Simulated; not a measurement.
**A C vacancy next to In started on a C site in diamond, 63 atoms, charge −1**

A calculation with the program (PAW, plane waves); the settings stand in the input.

Input file:

```yaml
crystal:
  lattice:
    - [7.107606, 0.000000, 0.000000]
    - [0.000000, 7.107606, 0.000000]
    - [0.000000, 0.000000, 7.107606]
  atoms:
    - { symbol: C, position: [0.000238, 0.000447, 0.999890] }
    - { symbol: C, position: [0.001432, 0.001642, 0.500935] }
    - { symbol: C, position: [0.001447, 0.501504, 0.001094] }
    - { symbol: C, position: [0.001965, 0.501270, 0.500702] }
    - { symbol: C, position: [0.501288, 0.001661, 0.001087] }
    - { symbol: C, position: [0.501050, 0.002179, 0.500712] }
    - { symbol: C, position: [0.501048, 0.501270, 0.001618] }
    - { symbol: C, position: [0.126755, 0.126967, 0.126404] }
    - { symbol: C, position: [0.125561, 0.125774, 0.625362] }
    - { symbol: C, position: [0.125553, 0.625925, 0.125211] }
    - { symbol: C, position: [0.125023, 0.626163, 0.625580] }
    - { symbol: C, position: [0.625704, 0.125771, 0.125207] }
    - { symbol: C, position: [0.625947, 0.125243, 0.625585] }
    - { symbol: C, position: [0.625934, 0.626151, 0.124684] }
    - { symbol: C, position: [0.251659, 0.251869, 0.002980] }
    - { symbol: C, position: [0.252077, 0.252296, 0.504027] }
    - { symbol: C, position: [0.247538, 0.751557, 0.002704] }
    - { symbol: C, position: [0.246475, 0.756430, 0.498623] }
    - { symbol: C, position: [0.751340, 0.247752, 0.002703] }
    - { symbol: C, position: [0.756217, 0.246681, 0.498616] }
    - { symbol: C, position: [0.749097, 0.749314, 0.997924] }
    - { symbol: C, position: [0.762508, 0.762728, 0.482469] }
    - { symbol: C, position: [0.377886, 0.378105, 0.128374] }
    - { symbol: C, position: [0.364467, 0.364692, 0.643819] }
    - { symbol: C, position: [0.375655, 0.879673, 0.123590] }
    - { symbol: C, position: [0.370778, 0.880742, 0.627679] }
    - { symbol: C, position: [0.879457, 0.375868, 0.123593] }
    - { symbol: C, position: [0.880527, 0.370992, 0.627664] }
    - { symbol: C, position: [0.875330, 0.875549, 0.123314] }
    - { symbol: C, position: [0.874905, 0.875119, 0.622262] }
    - { symbol: C, position: [0.251653, 0.003550, 0.251308] }
    - { symbol: C, position: [0.247536, 0.003272, 0.750985] }
    - { symbol: C, position: [0.252072, 0.504596, 0.251732] }
    - { symbol: C, position: [0.246479, 0.499208, 0.755859] }
    - { symbol: C, position: [0.751337, 0.003268, 0.247194] }
    - { symbol: C, position: [0.749098, 0.998483, 0.748752] }
    - { symbol: C, position: [0.756209, 0.499180, 0.246126] }
    - { symbol: C, position: [0.762541, 0.483042, 0.762173] }
    - { symbol: C, position: [0.377891, 0.128934, 0.377545] }
    - { symbol: C, position: [0.375652, 0.124158, 0.879099] }
    - { symbol: C, position: [0.364458, 0.644375, 0.364130] }
    - { symbol: C, position: [0.370780, 0.628240, 0.880168] }
    - { symbol: C, position: [0.879462, 0.124142, 0.375314] }
    - { symbol: C, position: [0.875340, 0.123868, 0.874983] }
    - { symbol: C, position: [0.880501, 0.628218, 0.370432] }
    - { symbol: C, position: [0.874922, 0.622829, 0.874569] }
    - { symbol: C, position: [0.003334, 0.251862, 0.251310] }
    - { symbol: C, position: [0.003061, 0.247745, 0.750984] }
    - { symbol: C, position: [0.003046, 0.751557, 0.247194] }
    - { symbol: C, position: [0.998270, 0.749316, 0.748751] }
    - { symbol: C, position: [0.504385, 0.252292, 0.251732] }
    - { symbol: C, position: [0.498985, 0.246706, 0.755854] }
    - { symbol: C, position: [0.498974, 0.756427, 0.246127] }
    - { symbol: C, position: [0.482822, 0.762757, 0.762182] }
    - { symbol: C, position: [0.128717, 0.378107, 0.377542] }
    - { symbol: C, position: [0.123941, 0.375868, 0.879103] }
    - { symbol: C, position: [0.123934, 0.879674, 0.375313] }
    - { symbol: C, position: [0.123659, 0.875551, 0.874984] }
    - { symbol: C, position: [0.644164, 0.364670, 0.364119] }
    - { symbol: C, position: [0.628010, 0.371000, 0.880168] }
    - { symbol: C, position: [0.627996, 0.880726, 0.370430] }
    - { symbol: C, position: [0.622608, 0.875130, 0.874567] }
    - { symbol: In, position: [0.563497, 0.563711, 0.563156] }
  symmetry: { detect: false }
kpoints:
  mp_grid: { grid: [1, 1, 1], shift: [0.25, 0.25, 0.25] }
hamiltonian:
  xc: pbesol
total_charge: -1
scf:
  occupations: { method: fermi_dirac, width: 0.01 }
neb:
  images: 5
  f_tol: 0.06
  max_iterations: 90
  relax_end_points: true
  final_atoms:
    - { symbol: C, position: [0.000238, 0.000447, 0.999890] }
    - { symbol: C, position: [0.001432, 0.001642, 0.500935] }
    - { symbol: C, position: [0.001447, 0.501504, 0.001094] }
    - { symbol: C, position: [0.001965, 0.501270, 0.500702] }
    - { symbol: C, position: [0.501288, 0.001661, 0.001087] }
    - { symbol: C, position: [0.501050, 0.002179, 0.500712] }
    - { symbol: C, position: [0.501048, 0.501270, 0.001618] }
    - { symbol: C, position: [0.126755, 0.126967, 0.126404] }
    - { symbol: C, position: [0.125561, 0.125774, 0.625362] }
    - { symbol: C, position: [0.125553, 0.625925, 0.125211] }
    - { symbol: C, position: [0.125023, 0.626163, 0.625580] }
    - { symbol: C, position: [0.625704, 0.125771, 0.125207] }
    - { symbol: C, position: [0.625947, 0.125243, 0.625585] }
    - { symbol: C, position: [0.625934, 0.626151, 0.124684] }
    - { symbol: C, position: [0.251659, 0.251869, 0.002980] }
    - { symbol: C, position: [0.252077, 0.252296, 0.504027] }
    - { symbol: C, position: [0.247538, 0.751557, 0.002704] }
    - { symbol: C, position: [0.246475, 0.756430, 0.498623] }
    - { symbol: C, position: [0.751340, 0.247752, 0.002703] }
    - { symbol: C, position: [0.756217, 0.246681, 0.498616] }
    - { symbol: C, position: [0.749097, 0.749314, 0.997924] }
    - { symbol: C, position: [0.762508, 0.762728, 0.482469] }
    - { symbol: C, position: [0.377886, 0.378105, 0.128374] }
    - { symbol: C, position: [0.364467, 0.364692, 0.643819] }
    - { symbol: C, position: [0.375655, 0.879673, 0.123590] }
    - { symbol: C, position: [0.370778, 0.880742, 0.627679] }
    - { symbol: C, position: [0.879457, 0.375868, 0.123593] }
    - { symbol: C, position: [0.880527, 0.370992, 0.627664] }
    - { symbol: C, position: [0.875330, 0.875549, 0.123314] }
    - { symbol: C, position: [0.874905, 0.875119, 0.622262] }
    - { symbol: C, position: [0.251653, 0.003550, 0.251308] }
    - { symbol: C, position: [0.247536, 0.003272, 0.750985] }
    - { symbol: C, position: [0.252072, 0.504596, 0.251732] }
    - { symbol: C, position: [0.246479, 0.499208, 0.755859] }
    - { symbol: C, position: [0.751337, 0.003268, 0.247194] }
    - { symbol: C, position: [0.749098, 0.998483, 0.748752] }
    - { symbol: C, position: [0.756209, 0.499180, 0.246126] }
    - { symbol: C, position: [0.762541, 0.483042, 0.762173] }
    - { symbol: C, position: [0.377891, 0.128934, 0.377545] }
    - { symbol: C, position: [0.375652, 0.124158, 0.879099] }
    - { symbol: C, position: [0.364458, 0.644375, 0.364130] }
    - { symbol: C, position: [0.370780, 0.628240, 0.880168] }
    - { symbol: C, position: [0.879462, 0.124142, 0.375314] }
    - { symbol: C, position: [0.875340, 0.123868, 0.874983] }
    - { symbol: C, position: [0.880501, 0.628218, 0.370432] }
    - { symbol: C, position: [0.874922, 0.622829, 0.874569] }
    - { symbol: C, position: [0.003334, 0.251862, 0.251310] }
    - { symbol: C, position: [0.003061, 0.247745, 0.750984] }
    - { symbol: C, position: [0.003046, 0.751557, 0.247194] }
    - { symbol: C, position: [0.998270, 0.749316, 0.748751] }
    - { symbol: C, position: [0.504385, 0.252292, 0.251732] }
    - { symbol: C, position: [0.498985, 0.246706, 0.755854] }
    - { symbol: C, position: [0.498974, 0.756427, 0.246127] }
    - { symbol: C, position: [0.482822, 0.762757, 0.762182] }
    - { symbol: C, position: [0.128717, 0.378107, 0.377542] }
    - { symbol: C, position: [0.123941, 0.375868, 0.879103] }
    - { symbol: C, position: [0.123934, 0.879674, 0.375313] }
    - { symbol: C, position: [0.123659, 0.875551, 0.874984] }
    - { symbol: C, position: [0.644164, 0.364670, 0.364119] }
    - { symbol: C, position: [0.628010, 0.371000, 0.880168] }
    - { symbol: C, position: [0.627996, 0.880726, 0.370430] }
    - { symbol: C, position: [0.622608, 0.875130, 0.874567] }
    - { symbol: In, position: [0.500000, 0.500000, 0.500000] }
```

Command:

```sh
dft run in.yaml --threads 4 --pin off --max-ram 42750MiB --runs-dir r --events-out ev --progress --plain --backend cuda --devices 0, --max-vram 37GiB
```

The end of the output:

```
  atom  34  C     -0.00160066     0.00094322     0.00019109
  atom  35  C      0.00014954    -0.00006340    -0.00159333
  atom  36  C      0.00020669     0.00236795    -0.00024145
  atom  37  C     -0.00038484     0.00298524    -0.00071881
  atom  38  C      0.00028202     0.00260368     0.00197431
  atom  39  C      0.00068051    -0.00167761     0.00046824
  atom  40  C      0.00061458    -0.00014188     0.00169467
  atom  41  C     -0.00030856    -0.00265339    -0.00268805
  atom  42  C      0.00011521    -0.00291859     0.00100290
  atom  43  C      0.00052326     0.00022564    -0.00184618
  atom  44  C     -0.00059701    -0.00001668     0.00021875
  atom  45  C      0.00200972    -0.00151422    -0.00026808
  atom  46  C     -0.00225050    -0.00092270    -0.00191692
  atom  47  C      0.00023772     0.00056460    -0.00035384
  atom  48  C     -0.00009560    -0.00026361     0.00139605
  atom  49  C      0.00045449    -0.00022237    -0.00130962
  atom  50  C      0.00225929    -0.00007950    -0.00022524
  atom  51  C     -0.00077906     0.00108269     0.00098961
  atom  52  C      0.00128235    -0.00243025     0.00076690
  atom  53  C      0.00139877    -0.00075408    -0.00040871
  atom  54  C      0.00314069    -0.00009369     0.00104839
  atom  55  C     -0.00191317     0.00043069     0.00043367
  atom  56  C     -0.00004591     0.00035448     0.00159299
  atom  57  C     -0.00004842     0.00071296    -0.00157183
  atom  58  C     -0.00053127    -0.00002031     0.00011103
  atom  59  C     -0.00308864    -0.00071710    -0.00111847
  atom  60  C     -0.00095099     0.00028760     0.00052869
  atom  61  C     -0.00087061     0.00115585     0.00057294
  atom  62  C     -0.00001121    -0.00121385    -0.00157250
  atom  63  In     0.00021186     0.00042501    -0.00037010
  max |Σ_I F_I| component: 3.80e-6 eV/Å
End of that report.
Error: Image 6 of the NEB, an end point, was to be relaxed (`neb.relax_end_points`), and it is not shown to lie in another minimum than the other end point. Relax both end points, each by itself: where they come to one geometry there is no path between them; else run the band between what they come to
```

No converged result was reached.

Timing: the PBEsol path search behind this (63 atoms in its input) lasted 11 s of wall time on one NVIDIA H100 GPU, with 4 threads of AMD EPYC 7R13. The host was shared, and the program was a development build.
